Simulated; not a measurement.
Given:

HfFe2:
```yaml
crystal:
  lattice:
    - [0.00000, 3.51632, 3.51632]
    - [3.51632, 0.00000, 3.51632]
    - [3.51632, 3.51632, 0.00000]
  atoms:
    - { symbol: Hf, position: [0.50000, 0.50000, 0.50000] }
    - { symbol: Hf, position: [0.75000, 0.75000, 0.75000] }
    - { symbol: Fe, position: [0.12500, 0.12500, 0.12500] }
    - { symbol: Fe, position: [0.62500, 0.12500, 0.12500] }
    - { symbol: Fe, position: [0.12500, 0.12500, 0.62500] }
    - { symbol: Fe, position: [0.12500, 0.62500, 0.12500] }
```
The run is spin-polarised.

This is the r²SCAN-relaxed structure.

Task: All from DFT-r²SCAN with PAW potentials, unless another level is named. Predict the magnetic order.

Result: ferrimagnetic (smaller Hf moments antiparallel to those of Fe).

Space group Fd-3m (cubic Laves (MgCu2 type)). The workflow started from a Materials Project entry (that database holds measured and hypothetical structures alike); the Crystallography Open Database copy checked does not list it. Its standing as an ambient phase is unchecked. The cell was relaxed with r²SCAN under the symmetry of its start, as lowered by the spin order; whether a distortion lowers the energy is not shown. Spin order of the final state: ferrimagnetic, chosen from 4 collinear starts compared on coarse meshes (ties went to the first, and starts can fall back to one state), not a proven ground state. Other orbital occupations within this spin state were not tried. For itinerant 3d metals, meta-GGAs of the SCAN family and hybrids are commonly reported to give too large moments. Scalar-relativistic: spin–orbit coupling is off unless named, which matters more the heavier the elements.

Potentials: the later of the program's two PAW sets.
